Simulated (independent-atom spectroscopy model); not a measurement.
# Ion backscattering of Ba₃HoRu₂O₉

Material: Ba₃HoRu₂O₉, density 6.849 g/cm³ (from a DFT-relaxed cell). Calculated for a thin film: kinematic factor at the mean atomic weight, Rutherford cross section in the laboratory frame with L'Ecuyer screening, area = atoms × cross section. Energy loss, isotope splitting and nuclear resonances are left out, resolution is ideal, and atoms about as light as the ion give no peak.

Input settings:

```yaml
task: "rbs"
elements: ["Ba", "Ho", "Ru", "O"]
counts: [3, 1, 2, 9]
density: 6.849   # g/cm^3
ion: "He"
ion_energy: 1.0   # MeV
scattering_angle: 120   # deg
```

Conditions: 1 MeV ⁴He ions, scattering angle 120°.

```csv
energy (keV),assignment,relative intensity,kinematic factor,cross section (b/sr)
464,O,5.8,0.4635,0.547
888,Ru,41.4,0.8879,17.5
916,Ba,100.0,0.9162,28.2
930,Ho,47.5,0.9298,40.2
```

Task: How do the shares of the listed intensity compare with the atomic fractions?

Result: Ba: 51.4 % of the intensity, 20.0 % of the atoms; Ho: 24.4 % of the intensity, 6.7 % of the atoms; Ru: 21.3 % of the intensity, 13.3 % of the atoms; O: 3.0 % of the intensity, 60.0 % of the atoms. The Rutherford cross section grows roughly as Z².
